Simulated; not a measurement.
## HfB2O5: 11B NMR of the central transition

Cell: a Materials Project structure (computed, not necessarily an observed phase), taken as it stands.

```cif
data_HfB2O5
_symmetry_space_group_name_H-M 'P2_1/c'
_symmetry_Int_Tables_number 14
_cell_length_a 4.3728
_cell_length_b 6.8892
_cell_length_c 8.9593
_cell_angle_alpha 90.000
_cell_angle_beta 90.622
_cell_angle_gamma 90.000
loop_
_atom_site_label
_atom_site_type_symbol
_atom_site_symmetry_multiplicity
_atom_site_Wyckoff_symbol
_atom_site_fract_x
_atom_site_fract_y
_atom_site_fract_z
Hf Hf 4 e 0.0008 0.8881 0.6705
B5 B 4 e 0.4640 0.5869 0.6668
B8 B 4 e 0.5269 0.7287 0.9238
O13 O 4 e 0.3290 0.1052 0.1508
O14 O 4 e 0.7694 0.5965 0.9683
O16 O 4 e 0.6966 0.1550 0.6914
O18 O 4 e 0.2123 0.0904 0.8201
O19 O 4 e 0.3464 0.7224 0.5553
```

One atom of each set is listed.

Computed with an electronic-structure code: DFT, r2SCAN, plane waves and PAW, scalar-relativistic, 500 eV cutoff, Γ-centred 5×3×3 k-points, Fermi–Dirac smearing 0.02 eV.

11B has I = 3/2 and Q = 40.59 mb (Pyykkö 2018); at 11.7 T its Larmor frequency is ν₀ = 159.9 MHz. Only the quadrupole interaction is simulated: positions count from each site's isotropic chemical shift, and J coupling is left out, as are shift anisotropy and dipolar coupling, which fast spinning averages.

(1) Give C_Q, η, the quadrupolar product P_Q = |C_Q|(1 + η²/3)^½, the second-order isotropic shift and the breadth of the pattern (fast magic-angle spinning) for each B site.

Results:

(1) 

```csv
site,first shell,C_Q (MHz),η,P_Q (MHz),δ_QIS (ppm),breadth (kHz)
B5,4 O at 1.42–1.53 Å,0.614,0.89,0.689,-0.465,0.166
B8,4 O at 1.45–1.50 Å,0.361,0.95,0.412,-0.166,0.0587
```

δ_QIS = −(ν_Q²/30ν₀²)[I(I+1) − 3/4](1 + η²/3) × 10⁶ ppm with ν_Q = 3|C_Q|/[2I(2I−1)]; it falls as 1/B₀² in ppm, and the breadth as 1/B₀ in kHz.

The largest force is 0.3 eV/Å, so the atoms aren't at the calculated equilibrium and relaxing them would move these values.

Time and hardware: the run behind this (32 atoms in its input) took 2.6 min of wall time on one thread of AMD EPYC 7R43 (Zen 3). The command was `dft run input.yaml --threads 1 --pin off --max-ram 2560MiB --backend cpu --events-out ev --progress --plain --runs-dir out`. The host was shared, and the program was a development build.
